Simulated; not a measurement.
MoPt$_{2}$:
```yaml
crystal:
  lattice:
    - [-1.66641, 1.66641, 4.11116]
    - [1.66641, -1.66641, 4.11116]
    - [1.66641, 1.66641, -4.11116]
  atoms:
    - { symbol: Mo, position: [0.00000, 0.00000, 0.00000] }
    - { symbol: Pt, position: [0.33379, 0.33379, 0.00000] }
    - { symbol: Pt, position: [0.66621, 0.66621, 0.00000] }
```

Relaxed with PBEsol. Special points in fractions of this cell's reciprocal vectors: Γ (0.000, 0.000, 0.000); X (0.000, 0.000, 0.500); P (0.250, 0.250, 0.250); N (0.000, 0.500, 0.000); M (0.500, 0.500, -0.500); S (0.291, 0.709, -0.291); S0 (-0.291, 0.291, 0.291); R (-0.082, 0.082, 0.500); G (0.500, 0.500, -0.082).

List the band energies nearest the Fermi level at these points for PBEsol with spin–orbit coupling (plane waves, PAW).

In eV from the Fermi level; about four levels below and three above (degenerate sets whole), none deeper than 8.9 eV; points with the same levels are listed once.

| k | below | above |
|---|---|---|
| Γ | -1.07 -1.07 -0.77 -0.77 | 0.42 0.42 1.21 1.21 |
| X | -1.60 -1.60 -0.82 -0.82 | 0.48 0.48 1.24 1.24 |
| P | -1.73 -1.73 -1.63 -1.63 | 0.69 0.69 1.25 1.25 |
| N | -0.43 -0.43 -0.33 -0.33 | 0.66 0.66 1.13 1.13 |
| M | -0.78 -0.78 -0.66 -0.66 | 1.30 1.30 1.60 1.60 |
| S | -1.01 -1.01 -0.77 -0.77 | 0.41 0.41 0.74 0.74 |
| R | -1.48 -1.48 -0.20 -0.20 | 0.54 0.54 1.60 1.60 |

Space group I4/mmm (MoSi2 or CaC2 type). The cell is a constructed one: a structure type filled with these elements; neither database checked (COD, Materials Project) lists it. COD files the formula under space group No. 71, so this cell is another polymorph or a model. Its standing as an ambient phase is unchecked. Symmetry was held in the PBEsol relaxation; of distortions, only those at the zone centre were tested. The run is not spin-polarised.

Potentials: the earlier of the program's two PAW sets. The files were generated under PBE; for other functionals the program regenerates the frozen cores, and for LDA and PBEsol the local potential too.
